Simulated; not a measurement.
KCr$_{3}$O$_{8}$ in space group C2/m (No. 12; Pearson symbol mS24) under volume change, r²SCAN in a plane-wave PAW code, shape and atoms relaxed at each volume.

```
V (Å³/atom)  E − E(relaxed) (meV/atom)  P (GPa)  gap on the k-mesh (eV)
-----------  -------------------------  -------  ----------------------
13.435                            12.2     3.22                    1.19
13.878                             5.1     1.96                    1.20
14.320                             1.2     0.90                    1.21
14.763                             0.0     0.00                    1.22
15.206                             1.1    -0.78                    1.23
15.649                             4.1    -1.40                    1.25
16.092                             8.7    -1.92                    1.26
```

What does a third-order Birch–Murnaghan fit give for V₀, B₀ and B′?

V₀ = 14.76 Å³/atom, B₀ = 27.4 GPa, B′ = 4.7.

How does the gap respond to pressure near equilibrium?

dE_g/d ln V ≈ 0.4 eV, so dE_g/dP = −(dE_g/d ln V)/B₀ ≈ -14 meV/GPa (for the gap sampled on this mesh).

The workflow started from a Materials Project entry (that database holds measured and hypothetical structures alike); the Crystallography Open Database files this formula in space group No. 12, but the cells were not matched. Whether it is the stable phase at ambient conditions was not checked. The cell was relaxed with r²SCAN under the symmetry of its start; whether a distortion lowers the energy is not shown. The state is ferromagnetic, with one strongly magnetic Cr per primitive cell (3 μB per cell). Antiferromagnetic order between these Cr atoms needs a larger cell and was not tried, so this is not a proven ground state. Other orbital occupations within this spin state were not tried. No Hubbard U is applied.

Potentials: the earlier of the program's two PAW sets. The files were generated under PBE; for other functionals the program regenerates the frozen cores, and for LDA and PBEsol the local potential too.
